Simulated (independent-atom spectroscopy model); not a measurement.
Simulated: angle-resolved photoelectron peak ratio of a uniform film on a substrate, with effective attenuation lengths from TPP-2M inelastic mean free paths (nominal band gaps) corrected for elastic scattering by the single-scattering albedo, Dirac-Hartree-Slater cross sections, magic-angle geometry in the dipole approximation. Angles are from the surface normal. Film ZnSe (4.79 g/cm³) on SiC (3.21 g/cm³), photon energy 1486.7 eV, peaks Zn 2p3/2 (film) and C 1s (substrate).

Attenuation lengths: 0.913 nm for the film peak in the film, 1.96 nm for the substrate peak in the film and 2.32 nm in the substrate.

**Question.** The model is R = R∞·[1 − exp(−d/(L_f cos θ))]/exp(−d/(L_s cos θ)), with L_f and L_s the lengths of the film and substrate peaks in the film, and R∞ = 3.117 the ratio of the two bulk signals. How thick is the film?

```tsv
emission angle (°)	film/substrate ratio
0	6.72
10	6.85
20	7.27
30	8.08
40	9.55
45	10.7
50	12.4
55	15.0
```

**Answer.** d = 1.8 nm. At normal emission 1 − exp(−d/L_f) = 0.861 and exp(−d/L_s) = 0.399, which gives R ≈ 6.72.
